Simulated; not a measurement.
Zr:
```xyz
4
Lattice="5.5741 0.0000 0.0000 0.0000 5.5741 0.0000 0.0000 0.0000 26.0000" Properties=species:S:1:pos:R:3 pbc="T T F"
Zr     1.0138     3.8008    13.0000
Zr     4.5604     1.7733    13.0000
Zr     1.7733     1.0138    13.0000
Zr     3.8008     4.5604    13.0000
```
Free-standing layer in the xy plane with vacuum along z and no interaction between images.

Relaxed with PBE. Special points in fractions of this cell's reciprocal vectors: M (0.500, 0.500, 0.000); Γ (0.000, 0.000, 0.000); X (0.000, 0.500, 0.000).

List the band energies nearest the Fermi level at these points for PBE (plane waves, PAW).

In eV from the Fermi level; about four levels below and three above (degenerate sets whole), none deeper than 8.9 eV; points with the same levels are listed once.

```
k                    below                above
-  -----------------------  -------------------
M  -0.45 -0.45 -0.32 -0.32  0.02 0.02 0.87 0.87
Γ  -1.14 -1.14 -0.65 -0.41       0.26 0.26 0.49
X  -0.83 -0.83 -0.11 -0.11  0.11 0.11 0.80 0.80
```

Space group P4/mbm. The layer was typed in or built on a layer type; whether it exists free-standing was not checked. It is flat by the symmetry kept. The cell was relaxed with PBE under the symmetry of its start; whether a distortion lowers the energy is not shown. The run is not spin-polarised. Scalar-relativistic: spin–orbit coupling is off unless named, which matters more the heavier the elements.

Potentials: the later of the program's two PAW sets.
